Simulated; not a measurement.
Polymorphs of Ca, each relaxed with PBEsol in a plane-wave PAW code:

A: bcc (W type) (Im-3m)
a = b = c = 4.322 Å, α = β = γ = 90.00°

```json
[
 {"atom": "Ca", "site": "2a", "symmetry": "m-3m", "x": "0.0000", "y": "0.0000", "z": "0.0000"}
]
```

B: fcc (Cu type) (Fm-3m)
a = b = c = 5.4548 Å, α = β = γ = 90.00°

```csv
atom,site,symmetry,x,y,z
Ca,4a,m-3m,0.0000,0.0000,0.0000
```

Question: Order them by energy per atom at 0 K (lowest first) at the level PBEsol.

Answer: B (+0 meV/atom), A (+15 meV/atom)

Not the usual ambient phase: A. All cells were relaxed under the symmetry of their starts (and spin orders); stability against distortions was not tested throughout.

Energies hold the estimated change up to a 700 eV cutoff; steps of a few meV lie near the error of the meshes.

Potentials: the earlier of the program's two PAW sets. The files were generated under PBE; for other functionals the program regenerates the frozen cores, and for LDA and PBEsol the local potential too.
